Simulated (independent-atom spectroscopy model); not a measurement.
## Ion backscattering of Na₃Ca₂BiO₆

Material: Na₃Ca₂BiO₆, density 4.514 g/cm³ (from a DFT-relaxed cell). Simulated ion backscattering from a thin film (Rutherford cross sections with L'Ecuyer screening, mean atomic weights, no energy loss or resonances); ideal resolution, and atoms about as light as the ion give no peak.

Input settings:

```yaml
task: "rbs"
elements: ["Na", "Ca", "Bi", "O"]
counts: [3, 2, 1, 6]
density: 4.514   # g/cm^3
ion: "He"
ion_energy: 1.5   # MeV
scattering_angle: 150   # deg
```

Conditions: 1.5 MeV ⁴He ions, scattering angle 150°.

```tsv
energy (keV)	assignment	relative intensity	kinematic factor	cross section (b/sr)
577	O	5.1	0.3848	0.151
778	Na	5.1	0.5185	0.303
1032	Ca	11.7	0.6879	1.04
1397	Bi	100.0	0.9310	17.8
```
